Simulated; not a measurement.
**From formation energies to a reaction energy: Al3Ni2Pt**

All numbers below come from DFT PBE, scalar-relativistic, plane waves, PAW. All cells share a 420 eV cutoff and Γ-centred k meshes spaced at most about 0.3 Å⁻¹ (about 0.25 or finer for metals, 2π included). No spin polarisation.

Formation energies are uncorrected and refer to the elements' standard structures at the same level.

Temperature and zero-point effects are left out. These runs have no spin–orbit coupling, which can matter for Pt.

A trial structure of Al3Ni2Pt (reached from: random cell; relaxed: space group I4mm (No. 107), a = 4.434 Å, c = 9.982 Å) has a formation energy of -0.206 eV/atom. At its composition the lowest mixture among the elements and 21 reference phases computed alike (others may be missing) consists of these:

| phase | source | ΔE_f (eV/atom) |
| --- | --- | --- |
| AlNi (P4/mmm) | Materials Project | -0.653 |
| AlPt (P2_13) | Materials Project | -1.033 |

**Question.** Write the balanced decomposition and find its energy per atom, per formula unit and per mole of formula units.

**Answer.** Balancing Al, Ni and Pt gives Al3Ni2Pt → 2 AlNi + AlPt. The left side holds 6 atoms, and the products take 4/6 (AlNi) and 2/6 (AlPt) of them. The mixture therefore lies at 4/6 × (-0.653) + 2/6 × (-1.033) = -0.780 eV/atom. The reaction energy is -0.780 − (-0.206) = -0.574 eV/atom. Times 6 atoms that is -3.444 eV per Al3Ni2Pt, and times 96.485 it is -332 kJ per mole of Al3Ni2Pt. Decomposition is downhill, so the trial structure is unstable against this mixture.
